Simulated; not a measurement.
# AuCu3-type CmRh₃

The computed numbers are results of PBEsol, scalar-relativistic (collinear spin) in a plane-wave PAW code at 420 eV, Γ-centred 8×8×8 mesh, 0.05 eV Gaussian smearing; PAW files: the program's generated set soft_2.

```
Cm Rh
1.0
     4.07634    0.00000    0.00000
     0.00000    4.07634    0.00000
     0.00000    0.00000    4.07634
Cm Rh
1 3
Cartesian
  0.0000 0.0000 0.0000
  0.0000 2.0382 2.0382
  2.0382 2.0382 0.0000
  2.0382 0.0000 2.0382
```

The cell came from substitution into a structure type; no database entry of this phase was matched, which doesn't show that none exists.

Magnetic state: ferromagnetic, site spin moments Cm 6.40; Rh -0.10 μB.

The pressure at this geometry is -9.1 GPa.

Q: Which orbitals carry the states at the Fermi level, and how many states are there?

A: Within 0.1 eV of it: Rh 4d 76 %, Cm 5f 12 % (shares among the projected shells; no valence p shell of Rh is among them; no valence p shell of Cm is among them). The density of states at the Fermi level is about 4.9 states/eV per cell, averaged over 0.3 eV.

Density of states (tetrahedra, averaged over 0.4 eV; states/eV per cell of 4 atoms; energy in eV from the Fermi level; projections on Löwdin-orthogonalised atomic orbitals, summed over sites):

| E | total | Rh 4d up | Rh 4d down | Cm 5f up | Cm 5f down | Cm 6d up |
| --- | --- | --- | --- | --- | --- | --- |
| -5.65 | 0.2 | 0.0 | 0.0 | 0.0 | 0.0 | 0.0 |
| -5.25 | 0.3 | 0.0 | 0.0 | 0.0 | 0.0 | 0.0 |
| -4.85 | 0.5 | 0.0 | 0.0 | 0.0 | 0.0 | 0.0 |
| -4.45 | 2.1 | 0.6 | 0.4 | 0.0 | 0.0 | 0.2 |
| -4.05 | 5.8 | 2.1 | 1.8 | 0.1 | 0.0 | 0.5 |
| -3.65 | 9.5 | 3.7 | 3.5 | 0.4 | 0.0 | 0.5 |
| -3.25 | 6.6 | 2.2 | 3.1 | 0.3 | 0.1 | 0.2 |
| -2.85 | 6.2 | 2.3 | 2.5 | 0.5 | 0.1 | 0.3 |
| -2.45 | 5.5 | 1.9 | 2.0 | 1.1 | 0.0 | 0.2 |
| -2.05 | 10.9 | 3.8 | 2.3 | 3.9 | 0.0 | 0.3 |
| -1.65 | 12.2 | 2.7 | 4.6 | 3.6 | 0.1 | 0.4 |
| -1.25 | 13.8 | 3.2 | 5.3 | 4.0 | 0.3 | 0.2 |
| -0.85 | 8.3 | 2.7 | 2.9 | 1.7 | 0.2 | 0.2 |
| -0.45 | 6.4 | 2.9 | 1.8 | 1.0 | 0.1 | 0.2 |
| -0.05 | 5.4 | 2.7 | 1.3 | 0.6 | 0.1 | 0.2 |
| 0.35 | 5.0 | 2.2 | 1.6 | 0.2 | 0.1 | 0.2 |
| 0.75 | 2.2 | 0.9 | 0.6 | 0.0 | 0.1 | 0.1 |
| 1.15 | 0.5 | 0.1 | 0.0 | 0.0 | 0.1 | 0.1 |
| 1.55 | 0.4 | 0.0 | 0.0 | 0.0 | 0.2 | 0.0 |
| 1.95 | 5.4 | 0.0 | 0.3 | 0.0 | 4.8 | 0.0 |
| 2.35 | 11.6 | 0.0 | 0.7 | 0.0 | 10.5 | 0.0 |
| 2.75 | 0.7 | 0.0 | 0.0 | 0.0 | 0.3 | 0.1 |
| 3.15 | 4.5 | 1.1 | 0.2 | 0.0 | 0.1 | 1.5 |
| 3.55 | 5.6 | 0.7 | 0.7 | 0.0 | 0.1 | 1.5 |
| 3.95 | 3.4 | 0.3 | 0.4 | 0.0 | 0.1 | 0.9 |
| 4.35 | 2.5 | 0.1 | 0.4 | 0.0 | 0.0 | 0.4 |
| 4.75 | 1.2 | 0.1 | 0.1 | 0.0 | 0.0 | 0.3 |
| 5.15 | 1.0 | 0.1 | 0.1 | 0.0 | 0.0 | 0.3 |

Without a U the 5f levels of Cm lie too near the Fermi level, so their share of the states there, and what hangs on it, is overstated. Scalar-relativistic only: spin–orbit splittings of the heavy atoms' levels are missing. The run wasn't fully tested for a lower electronic state. Site moments are of spin, integrated over atomic spheres. No antiparallel order was tried.

Timing: the run behind this (4 atoms in its input, 2 SCF iterations) took 27 s (wall time) on 4 threads (processor not recorded). Launch command: `dft run input.yaml --threads 4 --pin off --max-ram 4096MiB --backend cpu --events-out ev --progress --plain --runs-dir out`. The program was a development build.
